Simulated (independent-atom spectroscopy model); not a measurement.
Calculated for a thin film: kinematic factor at the mean atomic weight, Rutherford cross section in the laboratory frame with L'Ecuyer screening, area = atoms × cross section. Energy loss, isotope splitting and nuclear resonances are left out, resolution is ideal, and atoms about as light as the ion give no peak. Conditions: 2 MeV ⁴He ions, scattering angle 170°.

**Question.** Which composition gives this spectrum?

| energy (keV) | relative intensity |
| --- | --- |
| 725 | 3.3 |
| 1755 | 21.2 |
| 1808 | 100.0 |

In this model the signal per atom, relative to the largest, is 0.0139 for the peak at 725, 0.637 for the peak at 1755, 1.00 for the peak at 1808.

A. Gd₃SbO₃
B. Gd₂Sb₂O₇
C. Gd₃SbO₇
D. GdSbO₄

**Answer.** C. Assignments: 725 O, 1755 Sb, 1808 Gd. Intensity over signal per atom gives O 3.3/0.0139 ≈ 230, Sb 21.2/0.637 ≈ 33, Gd 100.0/1.00 ≈ 100, in the ratio 7 : 1 : 3.
